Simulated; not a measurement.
Hf₂NTe₂:
```xyz
5
Lattice="3.4957 0.0000 0.0000 -1.7478 3.0274 0.0000 0.0000 0.0000 39.0000" Properties=species:S:1:pos:R:3 pbc="T T F"
Te     0.0000     2.0182    16.2540
Hf     1.7478     1.0091    18.3435
N      0.0000     0.0000    19.5000
Hf     0.0000     2.0182    20.6565
Te     1.7478     1.0091    22.7460
```
The layer is periodic in x and y and isolated along z.

Relaxed with PBE.

### Question
All from PBE in a plane-wave PAW code, unless another level is named. Give the electronic character.

### Answer
metallic.

### Question
What about the work function?

### Answer
4.49 eV.

Space group P-3m1 (M2XT2 MXene (fcc sites)-type). The layer was typed in or built on a layer type; whether it exists free-standing was not checked. The PBE relaxation kept the symmetry of its start; whether a distortion lowers the energy is not shown. The workflow began spin-polarised and lost its moments. Scalar-relativistic: spin–orbit coupling is off unless named, which matters more the heavier the elements.

Potentials: the later of the program's two PAW sets.
